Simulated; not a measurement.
Input:

KMgF3:
```cif
data_F3KMg
_chemical_formula_sum 'K1 Mg1 F3'
_space_group_name_H-M_alt 'Pm-3m'
_space_group_IT_number 221
_space_group_name_Hall '-P 4 2 3'
_cell_length_a 4.05424
_cell_length_b 4.05424
_cell_length_c 4.05424
_cell_angle_alpha 90.000
_cell_angle_beta 90.000
_cell_angle_gamma 90.000
loop_
_atom_site_label
_atom_site_type_symbol
_atom_site_symmetry_multiplicity
_atom_site_Wyckoff_symbol
_atom_site_fract_x
_atom_site_fract_y
_atom_site_fract_z
_atom_site_occupancy
K1 K 1 b 0.50000 0.50000 0.50000 1
Mg1 Mg 1 a 0.00000 0.00000 0.00000 1
F1 F 3 d 0.00000 0.00000 0.50000 1
```

This is the PBE-relaxed structure.

**Question.** All from plane-wave PAW PBE, unless another level is named. Give the static dielectric constant ε0 (ions relaxed, cell fixed).

**Answer.** 7.24.

**Question.** Predict the Born charges (a third of the trace).

**Answer.** K +1.18, Mg +2.02, F -1.07 e.

**Question.** Predict the electronic dielectric constant ε∞ (DFPT).

**Answer.** 2.07.

**Question.** Next, the Bader charges?

**Answer.** K +0.88, Mg +1.77, F -0.88 e.

The PBE relaxation kept the symmetry of its start; phonons on a q-mesh show no instability.

Potentials: the later of the program's two PAW sets.
